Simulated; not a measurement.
How much do the gradients of CsTlF4 depend on the method?

Cell: a computed structure from the Materials Project (it need not be an observed phase), atoms as given.

Space group Pca2_1 (No. 29); a = 8.5611, b = 6.6809, c = 8.7269 Å.

```
site  Wyckoff  site symmetry       x       y       z
  Cs       4a              1  0.1969  0.5133  0.1981
  Tl       4a              1  0.9941  0.0005  0.4469
  F9       4a              1  0.0613  0.2923  0.5040
 F13       4a              1  0.0133  0.0931  0.1972
 F17       4a              1  0.7437  0.1217  0.4398
 F21       4a              1  0.4204  0.2912  0.3939
```

One atom of each set is listed.

First run. All values are calculated (DFT, PBE, plane waves and PAW, scalar-relativistic, 420 eV cutoff, Γ-centred 3×4×3 k-points, Fermi–Dirac smearing 0.02 eV), not measured.

```tsv
site	V_zz (10²¹ V/m²)	η
Cs	5.48	0.47
Tl	-24.9	0.18
F9	15.66	0.04
F13	12.69	0.22
F17	11.27	0.34
F21	15.60	0.04
```

Second run. The same atoms and settings, except that the functional is r2SCAN and the cutoff is 500 eV.

Task: Given the first result, estimate the second.

Result: 

| site | V_zz | η | change of V_zz |
| --- | --- | --- | --- |
| Cs | 5.88 | 0.47 | +0.40 |
| Tl | -25.5 | 0.18 | -0.62 |
| F9 | 15.30 | 0.03 | -0.36 |
| F13 | 12.12 | 0.20 | -0.57 |
| F17 | 10.79 | 0.33 | -0.48 |
| F21 | 15.21 | 0.04 | -0.39 |

The largest change of V_zz is on Tl, from -24.9 to -25.5. In per cent, |V_zz| changes by +7 on Cs, +2 on Tl, -4 to -2 on F (all sites that start above 0.5).

Spin–orbit coupling is left out, which by the program's warning shifts gradients at and beside heavy atoms such as Tl by some per cent, and by up to a factor of two.
For the second run: The largest force is 0.5 eV/Å, so the atoms aren't at the calculated equilibrium and relaxing them would move these values.

Time and hardware: of two timed runs behind this (inputs of 24 atoms), the shorter took 92 s of wall time and the longer 2.8 min, on 2 threads of Intel Xeon at 2.5 GHz (Skylake/Cascade Lake). Launch command: `dft run input.yaml --threads 2 --pin off --max-ram 5120MiB --backend cpu --events-out ev --progress --plain --runs-dir out`. The hosts were shared with other jobs. The program was a development build.
